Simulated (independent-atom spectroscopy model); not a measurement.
Model calculation of the refractive index n = 1 − δ + i β from Henke atomic scattering factors, independent atoms; the tables cover 30 eV to 30 keV.

The intended calculation: Pr₃In₅, density 7.304 g/cm³, photon energy 4510.8 eV.

Task: This was typed. What does the program do?

```yaml
formula: Pr3In5
density: 7.304   # g/cm3
photon_energy: 4.5108   # eV
```

Result: It refuses the input: photon energy outside the tables. The energy was typed in keV where eV is read. The sound input gives δ = 5.683e-05 and β = 1.198e-05.
